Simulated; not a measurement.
Ru:
```
CELL_PARAMETERS angstrom
      2.54002     0.00000     0.00000
     -1.27001     2.19973     0.00000
      0.00000     0.00000    26.00000
ATOMIC_POSITIONS crystal
  Ru 0.00000 0.00000 0.50000
```
The run is spin-polarised.
The layer is periodic in x and y and isolated along z.

Relaxed with PBE.

Problem. All from the unnamed program at the PBE level (PAW), unless another level is named. Predict the magnetic order.

Solution. ferromagnetic.

Problem. Give the net moment.

Solution. 0.96 μB per atom.

Space group P6/mmm (flat triangular-type). The layer was typed in or built on a layer type; whether it exists free-standing was not checked. It is flat by the symmetry kept. Symmetry was held in the PBE relaxation; its stability against distortions is not shown here. Magnetic state: ferromagnetic, chosen from 2 collinear starts compared on coarse meshes (ties went to the first, and starts can fall back to one state), not a proven ground state.

Potentials: the later of the program's two PAW sets.
